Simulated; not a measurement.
# ScGa$_{3}$: stiffness from a series of strains

```yaml
crystal:
  lattice:
    - [4.09500, 0.00000, 0.00000]
    - [0.00000, 4.09500, 0.00000]
    - [0.00000, 0.00000, 4.09500]
  atoms:
    - { symbol: Sc, position: [0.00000, 0.00000, 0.00000] }
    - { symbol: Ga, position: [0.00000, 0.50000, 0.50000] }
    - { symbol: Ga, position: [0.50000, 0.00000, 0.50000] }
    - { symbol: Ga, position: [0.50000, 0.50000, 0.00000] }
```

Atom numbers follow the list: Sc1, Ga2, Ga3, Ga4.

The cell comes from COD entry 1523115, which wasn't checked; take it as a given geometry.

All numbers below come from DFT, LDA, all-electron LAPW, scalar-relativistic.

The runs use a Γ-centred 9×9×9 k mesh, Fermi–Dirac smearing of 0.05 eV, basis error target 1 meV/atom, no spin polarisation.

The strain is applied along the Cartesian axes of the cell as listed (γ is the engineering shear, twice εxy = εyz = εzx). Fractional coordinates are held (clamped ions).

σ is the change of stress from the unstrained cell, whose pressure is -5.44 GPa (positive in compression); in σ tension is positive, so slopes are stress–strain coefficients at that pressure. In a metal the k mesh adds noise.

Only quantities that a quadratic follows smoothly over the whole series are listed; rougher ones are left out.

| γ | σxy (GPa) |
| --- | --- |
| -0.0200 | -0.73 |
| 0.0000 | 0.00 |
| 0.0100 | 0.36 |
| 0.0200 | 0.68 |

Problem. Fit the series and read off the stiffness at zero strain.

Solution. Least-squares fits y = p0 + p1 x + p2 x² to the rows give σxy (GPa): p1 = 35.3, p2 = -75. So C44 (clamped ions) = 35 GPa.

Problem. One run, at γ = -0.0100, is withheld. Predict its row.

Solution. The fits give -0.35; the run gave -0.38.

Run times: 5 timed runs behind this (inputs of 4 atoms) needed 53 to 86 s of wall time each (median 85 s), on one thread of Arm Neoverse V1 or Arm Neoverse V2. Launch command: `dft run input.yaml --threads 1 --pin off --max-ram 4096MiB --backend cpu --events-out ev --progress --plain --runs-dir out`. The hosts were shared with other jobs. The program was a development build.
